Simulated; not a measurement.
The calculation used DFT PBE, scalar-relativistic, plane waves, PAW. All cells share a 420 eV cutoff and Γ-centred k meshes spaced at most about 0.3 Å⁻¹ (about 0.25 or finer for metals, 2π included). Collinear spin in cells that started with moments and kept them past the coarse steps, no spin elsewhere.

All energies are static (0 K, no zero-point motion). All come from trial cells, and lower structures may exist.

**Question.** Order these relaxed structures of Mn2GaCu3 by energy, lowest first, with the energy over the lowest of them.
A.

```xyz
6
Lattice="4.1236 0.0000 0.0000 -2.0618 3.5711 0.0000 0.0000 0.0000 9.7265" Properties=species:S:1:pos:R:3 pbc="T T T"
Mn    0.0000    0.0000    7.2133
Mn    0.0000    0.0000    2.5132
Ga    0.0000    0.0000    0.0000
Cu    0.0000    2.3808    4.8633
Cu    2.0618    1.1904    4.8633
Cu    0.0000    0.0000    4.8633
```

B.

```xyz
6
Lattice="4.8499 0.0000 0.0000 0.0000 4.8499 0.0000 0.0000 0.0000 4.9364" Properties=species:S:1:pos:R:3 pbc="T T T"
Mn    2.4250    0.0000    2.4682
Mn    0.0000    2.4250    2.4682
Ga    0.0000    0.0000    2.4682
Cu    2.4250    0.0000    0.0000
Cu    0.0000    2.4250    0.0000
Cu    0.0000    0.0000    0.0000
```

**Answer.** B (0 meV/atom), A (120 meV/atom). Forms: B P4/mmm, moments up to 3.7 μB; A P6/mmm, moments up to 4.0 μB. Counting all near atoms (those within 1.25 times the shortest distance at each site; a slash parts the counts of unlike sites): B has Mn 4, Ga 6, Cu 4/6; A has Mn 2, Ga 2, Cu 6/8. Even the lowest lies +0.82 eV/atom against the elements.

Another magnetic order may lie lower. Cells relaxed within their symmetry can be saddle points. Some structure types and database cells were kept out of the candidates from the start, so a known form may be missing.

Cost: of two of the runs behind this (PBE cell relaxation; inputs of 6 atoms), the shorter took 5.7 min of wall time and the longer 5.9 min, on one thread of Intel Xeon Platinum 8375C (Ice Lake). Launch command: `dft run input.yaml --threads 1 --pin off --max-ram 2560MiB --backend cpu --events-out ev --progress --plain --runs-dir out`. The hosts were shared, so the times are rough. The program was a development build.
